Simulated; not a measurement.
One crystal and one scan (frozen-phonon scan) at two levels, PBE (plane waves to 420 eV, PAW, scalar-relativistic) and PBEsol (plane waves to 420 eV, PAW, scalar-relativistic), each from its own relaxed cell and on its own mesh. The cell shown is that of PBE.

Relaxed CaF$_{2}$ (fluorite):

```
CaF2
1.0
    0.00000     2.75548     2.75548
    2.75548     0.00000     2.75548
    2.75548     2.75548     0.00000
Ca F
1 2
Direct
  0.00000   0.00000   0.00000
  0.75000   0.75000   0.75000
  0.25000   0.25000   0.25000
```

A phonon eigenvector at Γ is frozen into this cell: atom i moves by Q times the vector below, so Q is the largest atomic displacement, in Å. The cell is held. It is one choice among 3 degenerate patterns.

```csv
atom,x,y,z
Ca1,0.000,0.000,0.948
F2,0.000,0.000,-1.000
F3,0.000,0.000,-1.000
```

CaF2 was relaxed with its symmetry unable to fall. The relaxation of CaF2 began in Pca2_1 and ended in this group. Percentages come from the unrounded values. Both scans cover Q from -0.180 to 0.180 Å.

| quantity | PBE | PBEsol | PBE − PBEsol |
|---|---|---|---|
| Lattice constant a (Å) | 5.511 | 5.420 | +0.091 (+1.7 %) |
| Energy at Q = 0.180 Å (meV/cell) | 238.0 | 282.3 | -44.3 (-16 %) |
| Harmonic wavenumber from the curvature (finite differences) (cm⁻¹ (negative: imaginary)) | 228 | 249 | -21 (-8 %) |

PBE gives the higher value for: lattice constant a. PBE gives the lower value for: energy at Q = 0.180 Å; harmonic wavenumber from the curvature. Both give the same space group of the distorted cell: I4mm (No. 107), lowered from Fm-3m.

ΔE (meV/cell), each from the undisplaced structure of its own level:

| Q (Å) | PBE | PBEsol |
|---|---|---|
| -0.180 | 238.0 | 282.3 |
| -0.150 | 163.8 | 194.4 |
| -0.120 | 103.9 | 123.5 |
| -0.090 | 58.0 | 69.0 |
| -0.060 | 25.7 | 30.5 |
| -0.030 | 6.4 | 7.6 |
| 0.000 | 0.0 | 0.0 |
| 0.030 | 6.4 | 7.6 |
| 0.060 | 25.7 | 30.5 |
| 0.090 | 58.0 | 69.0 |
| 0.120 | 103.9 | 123.5 |
| 0.150 | 163.8 | 194.4 |
| 0.180 | 238.0 | 282.3 |

(A displaced cell: forces are minus the slopes of the energy, force constants its curvatures, and phonons follow from these.)
